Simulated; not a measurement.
**Data sheet: CaC₂ (DFT)**

CaC₂:
```
CELL_PARAMETERS angstrom
     -1.94515     1.94515     3.19569
      1.94515    -1.94515     3.19569
      1.94515     1.94515    -3.19569
ATOMIC_POSITIONS crystal
  Ca 0.00000 0.00000 0.00000
  C  0.59860 0.59860 0.00000
  C  0.40140 0.40140 0.00000
```

Space group I4/mmm (No. 139), MoSi2 or CaC2 type; conventional cell a = b = 3.8903 Å, c = 6.3914 Å, α = β = γ = 90.00°.

Method: plane-wave PAW PBE. The cell and atoms are relaxed at this level. Other levels are named where they apply.

**Cell and energy**

```yaml
volume_per_atom: 16.12 Å³
density: 2.20 g/cm³
Formation energy from the elements (no fitted shifts): 13 meV/atom
```

**Electronic structure**

```yaml
band_gap: 1.36 eV (indirect)
valence_band_maximum: on the Γ–M line, 83 % of the way from Γ
conduction_band_minimum: at X (2 equivalent valleys)
smallest_direct_gap_on_the_standard_path: 2.39 eV
electron_effective_mass: 0.33, 0.36, 1.5 mₑ (principal values)
Weight of the conduction-edge state by species (Voronoi cells): C 67 %, Ca 33 %
Weight of the valence-edge state by species (Voronoi cells): C 90 %, Ca 10 %
```

**Mechanics**

```yaml
Bulk modulus (Birch–Murnaghan fit): 532 kbar
Pressure derivative B′: 4.5
```

The workflow started from a Materials Project entry (that database holds measured and hypothetical structures alike); the Crystallography Open Database copy checked does not list it. COD files the formula under space group No. 2, so this cell is another polymorph or a model. Whether it is the stable phase at ambient conditions was not checked. Symmetry was held in the PBE relaxation; whether a distortion lowers the energy is not shown. The references are the lowest solids computed at this level, not always the standard phases.

Potentials: the later of the program's two PAW sets.
